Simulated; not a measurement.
An input:

Input:
```yaml
crystal:
  lattice:
    - [3.4600000446, 0.0, 0.0]
    - [-1.7300000223, 2.9964479357, 0.0]
    - [0.0, 0.0, 5.53254]
  atoms:
    - { symbol: Tl, position: [0.3333333333, 0.6666666667, 0.75] }
    - { symbol: Tl, position: [0.6666666667, 0.3333333333, 0.25] }
kpoints:
  mp_grid: { grid: [11, 11, 6] }
hamiltonian:
  xc: r2scan
  pseudopotentials: { paw: { folder: ./paw }, kind: paw }
scf:
  occupations: { method: gaussian, width: 0.1 }
relax:
  f_tol: 0.02
  max_steps: 150
  cell: {}
output: { eigenvalues: true }
```

Task: How many symmetry operations and irreducible k-points will the run report?

Result: 24 operations, 64 of 726 k-points.

Task: With a cutoff of 500 eV, how many plane waves at Γ?

Result: 1461.

It took very roughly 50 core-seconds on shared server cores.

Space group P6_3/mmc (hcp (Mg type)). Symmetry was held in the r²SCAN relaxation. Spin–orbit coupling is left out wherever it is not named.

Potentials: the earlier of the program's two PAW sets. The files were generated under PBE; for other functionals the program regenerates the frozen cores, and for LDA and PBEsol the local potential too.

The program is a plane-wave DFT code.
